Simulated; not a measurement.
A: Zr3Si2 (space group P4/mbm), a = 7.0604 Å, b = 7.0604 Å, c = 3.6512 Å, α = 90.00°, β = 90.00°, γ = 90.00°
B: K2NiO2 (space group I4/mmm), a = 3.9166 Å, b = 3.9166 Å, c = 12.6167 Å, α = 90.00°, β = 90.00°, γ = 90.00°
C: CoPdO₂ (delafossite type, space group R-3m), a = b = 2.815 Å, c = 17.632 Å, α = β = 90.00°, γ = 120.00°

Scan: energy against volume (even scaling of the relaxed cell, symmetry kept). One method and one kind of scan serve all of them; meshes and ranges differ. All were relaxed with their symmetry unable to fall. CoPdO2 is run without spin polarisation and with no Hubbard U. CoPdO2 was placed on the delafossite prototype, which is the structure of the known metal PdCoO2. K2NiO2 is run spin-polarised and with no Hubbard U. Relaxed K2NiO2 ends ferromagnetic. This structure of Zr3Si2 comes from the Materials Project and wasn't matched to a measured cell, so whether it has been observed is unchecked. Zr3Si2 is run without spin polarisation. The magnetic order is the one the run started from; other orders were not tried. (This holds for the magnetic or f-shell members.)

Task: Rank these by bulk modulus at fixed cell shape (fitted) (lowest first), as PBEsol (plane waves to 420 eV, PAW, scalar-relativistic) gives it.

Result: B (32.8 GPa), A (142 GPa), C (238 GPa)

(A scan under strain: stresses follow from slopes of the energy per volume, elastic moduli from its curvatures.)
